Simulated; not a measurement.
A relaxed structure of TiB2. These are r2SCAN (plane waves to 500 eV, PAW, scalar-relativistic) values and carry that method's errors.

```xyz
3
Lattice="3.0247 0.0000 0.0000 -1.5124 2.6195 0.0000 0.0000 0.0000 3.2226" Properties=species:S:1:pos:R:3 pbc="T T T"
B      0.0000     1.7463     0.0000
B      1.5124     0.8732     0.0000
Ti     0.0000     0.0000     1.6113
```

### Question
Find the space group and the Wyckoff positions (tolerance 0.01 Å).

### Answer
Space group P6/mmm (No. 191); a = b = 3.0247 Å, c = 3.2226 Å, α = β = 90.00°, γ = 120.00°

```tsv
atom	site	symmetry	x	y	z
B	2c	-6m2	0.3333	0.6667	0.0000
Ti	1b	6/mmm	0.0000	0.0000	0.5000
```

This is the AFLOW prototype AB2_hP3_191_a_d (C32, as in AlB2).

### Question
Give the shortest distances between elements (the closest pairs, up to four, under 3.6 Å).

### Answer
B–B 1.75 Å; B–Ti 2.38 Å; Ti–Ti 3.02 Å.

| Item | Result |
|---|---|
| Volume per atom | 8.51 Å³ |
| Band gap | zero (metallic) |
| Density of states at the Fermi level | about 0.11 states/eV/atom (0.05 eV Fermi–Dirac broadening, 18×18×14 k-mesh) |

No spin polarisation in the result.

The run could not lose the symmetry of its start.

The first start was generated by a random draw of sites in a space group. A measured structure of TiB2 has the same space group, P6/mmm (No. 191); the sites were not compared with it.
